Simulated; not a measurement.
In the unnamed program at the PBE level (PAW), Ti$_{4}$SnS$_{8}$ in the trigonal phase (P-3m1; Pearson symbol hP13) relaxes to a = 6.838 Å, c = 7.128 Å. Ti on 1a has 6 nearest neighbours from 2.45 Å (octahedral); S on 2d has 3 nearest neighbours from 2.42 Å (trigonal pyramidal); Ti on 3e has 6 nearest neighbours from 2.42 Å (octahedral). Against the elements it lies at -1.23 eV/atom, with no fitted shifts.

Electronic character: metallic (no gap). The magnetic state found is non-magnetic (starting moments vanished).

The start of the workflow was typed in or built on a structure type; neither database checked (COD, Materials Project) lists it. Whether it is the stable phase at ambient conditions was not checked. The PBE relaxation kept the symmetry of its start; whether a distortion lowers the energy is not shown. The workflow began spin-polarised and lost its moments. The references are the lowest solids computed at this level, not always the standard phases. Scalar-relativistic: spin–orbit coupling is off unless named, which matters more the heavier the elements.

Potentials: the earlier of the program's two PAW sets.
